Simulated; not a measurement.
This cell of Mg2Ge (anti-fluorite) is off equilibrium:

```xyz
3
Lattice="0.0000 3.1819 3.1819 3.1819 0.0000 3.1819 3.1819 3.1819 0.0000" Properties=species:S:1:pos:R:3 pbc="T T T"
Ge     0.0000     0.0000     0.0000
Mg     1.1620     1.1620     1.2876
Mg     4.7728     4.7728     4.7728
```

Method: PBEsol (plane waves to 420 eV, PAW, scalar-relativistic). k mesh 7×7×7 (Γ-centred), Fermi-Dirac smearing 0.05 eV. E stands for the smeared free energy. Stress and pressure are positive under compression. As the smearing reaches across the gap at some points, energies and forces of such displacements shift with the k mesh and the smearing. Mg2Ge was relaxed with its symmetry unable to fall.

Q: What forces act on the atoms (eV/Å, Cartesian)?

A: 
```csv
atom,Fx,Fy,Fz
Ge1,-3.263,-3.263,-3.526
Mg2,3.888,3.888,3.853
Mg3,-0.624,-0.624,-0.327
```

Q: What is the stress tensor (GPa)?

A: 
```
    8.8      6.7      7.7
    6.7      8.8      7.7
    7.7      7.7      8.9
```
The pressure, a third of the trace, is 8.8 GPa.

Q: In it atom 2 sits (-0.429, -0.429, -0.303) Å away from its relaxed site. What is its energy relative to the relaxed cell?

A: 1663 meV/cell.

(For displaced atoms, the force is minus the slope of the energy, and its curvature is a force constant, which sets phonon frequencies.)
